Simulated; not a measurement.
An input:

Input:
```yaml
crystal:
  lattice:
    - [3.8827203621, 0.0, 0.0]
    - [-1.9413601811, 3.3625344694, 0.0]
    - [0.0, 0.0, 5.9506941472]
  atoms:
    - { symbol: La, position: [0.3333333333, 0.6666666667, 0.2439756352] }
    - { symbol: La, position: [0.6666666667, 0.3333333333, 0.7560243648] }
    - { symbol: O, position: [0.0, 0.0, 0.0] }
    - { symbol: O, position: [0.3333333333, 0.6666666667, 0.6465873337] }
    - { symbol: O, position: [0.6666666667, 0.3333333333, 0.3534126663] }
kpoints:
  mp_grid: { grid: [8, 8, 5] }
  band_path:
    path:
      - [[0.0, 0.0, 0.0], [0.5, 0.0, 0.0], [0.3333333333, 0.3333333333, 0.0], [0.0, 0.0, 0.0], [0.0, 0.0, 0.5], [0.5, 0.0, 0.5], [0.3333333333, 0.3333333333, 0.5], [0.0, 0.0, 0.5]]  # Γ-M-K-Γ-A-L-H-A
      - [[0.5, 0.0, 0.5], [0.5, 0.0, 0.0]]  # L-M
      - [[0.3333333333, 0.3333333333, 0.5], [0.3333333333, 0.3333333333, 0.0]]  # H-K
      - [VBM, CBM]
    npoints: 12
basis: { xc_grid: 2 }
hamiltonian:
  xc: lda
  pseudopotentials: { kind: paw }
scf:
  n_extra_bands: 10
  convergence: { dr2_threshold: 0.0000000001 }
  occupations: { method: fixed }
checkpoint: { write: static.run }
output:
  forces: true
  stress: true
  eigenvalues: true
  cutoff_correction: 700 eV
  dos:
    e_range: [-15.0, 12.0]
    de: 0.05
    nscf_kmesh: { grid: [12, 12, 7] }
    projected: { site_lists: { cell: [La, O] } }
```

How many symmetry operations and irreducible k-points will the run report?

12 operations, 40 of 320 k-points.

With a cutoff of 420 eV, how many plane waves at Γ?

1519.

It took around 40 core-seconds (rough) on shared server cores.

Space group P-3m1 (La2O3 or Ni2Al3 type). The cell was relaxed with LDA under the symmetry of its start; phonons on a q-mesh show no instability. Scalar-relativistic: spin–orbit coupling is off unless named, which matters more the heavier the elements.

Potentials: the later of the program's two PAW sets.

The program is a plane-wave DFT code.
